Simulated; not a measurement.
ReW (CsCl type), relaxed with r²SCAN (plane waves, PAW): a = 3.131 Å, b = 3.131 Å, c = 3.131 Å, α = 90.00°, β = 90.00°, γ = 90.00°.

| Property | Result |
|---|---|
| ΔH_f (eV/atom) | 0.06 |
| B₀ by P(V) fit (GPa) | 351 |
| K_Hill (GPa) | 352 |
| G_Hill (GPa) | 156 |
| Θ_D (K) | 374 |

**Question.** The same phase is relaxed and computed with PBEsol in the same code. What are the cell and these values now?

**Answer.** a = b = c = 3.1184 Å, α = β = γ = 90.00°.

* **ΔH_f (eV/atom)**: 0.10
* **B₀ by P(V) fit (GPa)**: 353
* **K_Hill (GPa)**: 354
* **G_Hill (GPa)**: 146
* **Θ_D (K)**: 361

Constructed cells (a structure type filled with these elements, in neither database checked): ReW, CsCl type. All cells were relaxed under the symmetry of their starts (and spin orders); stability against distortions was not tested throughout. Rows with no word on spin ran without spin polarisation. Spin–orbit coupling is left out wherever it is not named.

Potentials: the earlier of the program's two PAW sets. The files were generated under PBE; for other functionals the program regenerates the frozen cores, and for LDA and PBEsol the local potential too.

The program is a plane-wave DFT code.

Formation energies count from the lowest solids of the elements computed at the same level, not from gases.
